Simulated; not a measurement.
Values for one crystal, relaxed and computed with plane-wave PAW r²SCAN; other levels are named.

Volume per atom: 9.62 Å³
Electronic character: metallic (no gap)
Density of states at the Fermi level: 0.71 states/eV per atom (mean over ±0.08 eV)
Formation energy from the elements (no fitted shifts): 0.39 eV/atom

Pick the material that matches.
(A) CoRhN2, R-3m (Co on 3b, Rh on 3a, N on 6c)
(B) AlSiGeN, R3m (Al on 3a, N on 3a, Ge on 3a, Si on 3a)
(C) La2WN4, I4/mmm (W on 2a, La on 4e, N on 4c, N on 4e)
(D) AlSi3C3N, P3m1 (Pearson symbol hP8)

A, CoRhN2, R-3m (Co on 3b, Rh on 3a, N on 6c)

The start of the workflow was typed in or built on a structure type; neither database checked (COD, Materials Project) lists it. Whether it is the stable phase at ambient conditions was not checked. The cell was relaxed with r²SCAN under the symmetry of its start; whether a distortion lowers the energy is not shown. The final state is ferromagnetic, the only order run, not a proven ground state. Its formation energy is positive at this level, so the cell may be metastable or incomplete. Other orbital occupations within this spin state were not tried. No Hubbard U is applied. The references are the lowest solids computed at this level, not always the standard phases (solids in place of the gases). Scalar-relativistic: spin–orbit coupling is off unless named, which matters more the heavier the elements.

Potentials: the earlier of the program's two PAW sets. The files were generated under PBE; for other functionals the program regenerates the frozen cores, and for LDA and PBEsol the local potential too.
